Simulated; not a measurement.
Li3Sb:
```xyz
8
Lattice="4.6788 0.0000 0.0000 -2.3394 4.0520 0.0000 0.0000 0.0000 8.3300" Properties=species:S:1:pos:R:3 pbc="T T T"
Li     0.0000     2.7013     7.5994
Li     2.3394     1.3507     0.7306
Li     2.3394     1.3507     3.4344
Li     0.0000     2.7013     4.8955
Li     0.0000     0.0000     2.0825
Li     0.0000     0.0000     6.2475
Sb     2.3394     1.3507     6.2475
Sb     0.0000     2.7013     2.0825
```

Relaxed with r²SCAN. Special points in fractions of this cell's reciprocal vectors: Γ (0.000, 0.000, 0.000); M (0.500, 0.000, 0.000); K (0.333, 0.333, 0.000); A (0.000, 0.000, 0.500); L (0.500, 0.000, 0.500); H (0.333, 0.333, 0.500).

### Question
List the band energies nearest the valence-band maximum at these points for plane-wave PAW r²SCAN with spin–orbit coupling.

### Answer
In eV from the valence-band maximum; about four levels below and three above (degenerate sets whole), none deeper than 8.9 eV; points with the same levels are listed once.

| k | below | above |
|---|---|---|
| Γ | -0.26 -0.26 0.00 0.00 | 2.19 2.19 3.22 3.22 |
| M | -1.68 -1.68 -1.08 -1.08 | 1.91 1.91 2.29 2.29 |
| K | -1.73 -1.73 -1.67 -1.67 | 0.66 0.66 4.79 4.79 4.79 4.79 |
| A | -0.24 -0.24 -0.24 -0.24 | 3.24 3.24 3.24 3.24 3.24 3.24 3.24 3.24 |
| L | -1.43 -1.43 -1.43 -1.43 | 1.65 1.65 1.65 1.65 |
| H | -1.44 -1.44 -1.40 -1.40 | 2.32 2.32 2.39 2.39 |

Space group P6_3/mmc. The first step of the workflow began from a Materials Project structure, measured or hypothetical; the Crystallography Open Database files this formula in space group No. 194, but the cells were not matched. Its standing as an ambient phase is unchecked. Symmetry was held in the r²SCAN relaxation; whether a distortion lowers the energy is not shown.

Potentials: the later of the program's two PAW sets.
